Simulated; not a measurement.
PbS (rock salt)

```yaml
crystal:
  lattice:
    - [0.00000, 3.00459, 3.00459]
    - [3.00459, 0.00000, 3.00459]
    - [3.00459, 3.00459, 0.00000]
  atoms:
    - { symbol: Pb, position: [0.00000, 0.00000, 0.00000] }
    - { symbol: S, position: [0.50000, 0.50000, 0.50000] }
```

Two coordinates are scanned: the volume, and the ratio of the stretch along z (the conventional c axis) to the stretch across it. Atoms keep their fractional coordinates.

All values below come from PBE (plane waves to 420 eV, PAW, scalar-relativistic). k mesh 10×10×10 (Γ-centred), Fermi-Dirac smearing 0.05 eV. Stress and pressure are positive under compression. PbS was relaxed with its symmetry unable to fall. Spin-orbit coupling is left out, though Pb is heavy. The relaxation of PbS began in P3_121 and ended in this group.

Changes of σxx (GPa) from the point V/V₀ = 1.000, (c/a)/(c/a)₀ = 1.000 when one coordinate moves alone (two changes are said to add if the coupling is within 5 % of the smaller one, nearly so within 20 %):

```csv
point,change
"V/V₀ = 1.000, (c/a)/(c/a)₀ = 0.960",-1.344
"V/V₀ = 1.000, (c/a)/(c/a)₀ = 0.973",-0.918
"V/V₀ = 1.000, (c/a)/(c/a)₀ = 0.987",-0.469
"V/V₀ = 0.960, (c/a)/(c/a)₀ = 1.000",2.353
"V/V₀ = 0.973, (c/a)/(c/a)₀ = 1.000",1.513
"V/V₀ = 0.987, (c/a)/(c/a)₀ = 1.000",0.729
"V/V₀ = 1.013, (c/a)/(c/a)₀ = 1.000",-0.679
"V/V₀ = 1.027, (c/a)/(c/a)₀ = 1.000",-1.312
"V/V₀ = 1.040, (c/a)/(c/a)₀ = 1.000",-1.901
"V/V₀ = 1.000, (c/a)/(c/a)₀ = 1.013",0.489
"V/V₀ = 1.000, (c/a)/(c/a)₀ = 1.027",0.998
"V/V₀ = 1.000, (c/a)/(c/a)₀ = 1.040",1.525
```

Do the two effects add at V/V₀ = 1.027, (c/a)/(c/a)₀ = 1.027? Give the computed change.

The sum of the single changes is -1.312 + (0.998) = -0.314; the calculation gives -0.437, so the coupling contributes -0.123 (under 20 % of the smaller single change, nearly additive).

What is the change at V/V₀ = 1.013, (c/a)/(c/a)₀ = 1.040, where both move, and how far is it from the sum?

The sum of the single changes is -0.679 + (1.525) = 0.846; the calculation gives 0.750, so the coupling contributes -0.096 (under 20 % of the smaller single change, nearly additive).

What is the change at V/V₀ = 0.973, (c/a)/(c/a)₀ = 0.987, where both move, and how far is it from the sum?

The sum of the single changes is 1.513 + (-0.469) = 1.044; the calculation gives 0.976, so the coupling contributes -0.068 (under 20 % of the smaller single change, nearly additive).

(A scan under strain: stresses follow from slopes of the energy per volume, elastic moduli from its curvatures.)
